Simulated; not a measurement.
Single run: Ga2B

Launch command:

```bash
dft run input.yaml --threads 1 --pin off --max-ram 2560MiB --backend cpu --events-out ev --progress --plain --runs-dir out
```

input.yaml:

```yaml
crystal:
  lattice:
    - [4.18107201, 0.08185638, 0.05982115]
    - [-2.01964574, 3.54185555, -0.08407071]
    - [0.09617226, -0.10053932, 6.69443286]
  atoms:
    - { symbol: B, position: [0.932318, 0.006886, 0.259898] }
    - { symbol: B, position: [0.983661, 0.986282, 0.731018] }
    - { symbol: Ga, position: [0.319288, 0.614519, 0.429367] }
    - { symbol: Ga, position: [0.657664, 0.434208, 0.983071] }
    - { symbol: Ga, position: [0.287278, 0.636838, 0.046051] }
    - { symbol: Ga, position: [0.655491, 0.338804, 0.557344] }
kpoints:
  mp_grid: { grid: [5, 5, 3], shift: [0.5, 0.0, 0.5] }
magnetization:
  spin_polarized: false
scf:
  occupations: { method: fermi_dirac, width: 0.0302 }
  convergence: { dr2_threshold: -1.0e-06 }
  max_iter: 75
hamiltonian:
  pseudopotentials: { kind: paw }
  xc: pbesol
basis:
  ecutwfc: 420
output:
  forces: true
  stress: true
  eigenvalues: true
```

Origin of the cell: a known structure type with other elements, at an estimated volume, so it need not be a known compound.

Output:

```
Error: invalid value for `scf.convergence.dr2_threshold`: must be finite and > 0; got -0.000001 eV
```

Task: Why did it fail?

Result: It holds a threshold that can't be met: `scf.convergence.dr2_threshold` typed as -1.0e-06. The program refused the input.

Time and hardware: the run behind this (6 atoms in its input) lasted 0.05 s of wall time on one thread (processor not recorded). The program was a development build.
